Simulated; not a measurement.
# Ca2Nb2O6F: field gradients at two levels of theory

Cell: a structure deposited in the COD, its atoms then relaxed with PBE in this cell.

Space group Fd-3m:1 (No. 227); a = 10.4300 Å.

| site | Wyckoff | site symmetry | x | y | z |
| --- | --- | --- | --- | --- | --- |
| Ca | 16d | .-3m | 0.1250 | 0.1250 | 0.6250 |
| Nb | 16c | .-3m | 0.6250 | 0.6250 | 0.1250 |
| O | 48f | 2.mm | 0.2954 | 0.5000 | 0.0000 |
| F | 8b | -43m | 0.0000 | 0.0000 | 0.5000 |

One atom of each set is listed; the run and its k-mesh use a cell of 22 atoms with edges of 7.38, 7.38, 7.38 Å.

First run. The numbers come from a DFT calculation (PBE, plane waves and PAW, scalar-relativistic, 420 eV cutoff, Γ-centred 6×6×6 k-points, Fermi–Dirac smearing 0.05 eV).

| site | V_zz (10²¹ V/m²) | η |
| --- | --- | --- |
| Ca | -0.90 | 0.00 |
| Nb | 9.20 | 0.00 |
| O | -0.64 | 0.89 |

Second run. The same atoms and settings, except that the functional is r2SCAN and the cutoff is 500 eV.

Task: What does the second run give?

Result: 

```json
{"site": "Ca", "V_zz": "-0.96", "η": "0.00", "change of V_zz": "-0.06"}
{"site": "Nb", "V_zz": "8.69", "η": "0.00", "change of V_zz": "-0.51"}
{"site": "O", "V_zz": "-0.69", "η": "0.71", "change of V_zz": "-0.05"}
```

The largest change of V_zz is on Nb, from 9.20 to 8.69. In per cent, |V_zz| changes by -6 on Nb (all sites that start above 2). Where |V_zz| stays above 0.1, η moves most on O, from 0.89 to 0.71. Sites without a gradient aren't listed.

The run finds no gap above 0.1 eV (a metal, or nearly one), so the gradients can move by 10 % or more with the k-mesh. Without spin–orbit coupling (the program notes it for Nb) the gradients can shift by some per cent, and by up to a factor of two, as the program warns. Semilocal functionals can leave a metal where correlation in the d or f shell opens a gap in the real compound, and that would change the values at and beside Nb.

Timing: of two timed runs behind this (inputs of 22 atoms), the shorter needed 2 min of wall time and the longer 2.9 min, on 2 threads of Arm Neoverse N1. Launch command: `dft run input.yaml --threads 2 --pin off --max-ram 5120MiB --backend cpu --events-out ev --progress --plain --runs-dir out`. The hosts were shared with other jobs. The program was a development build.
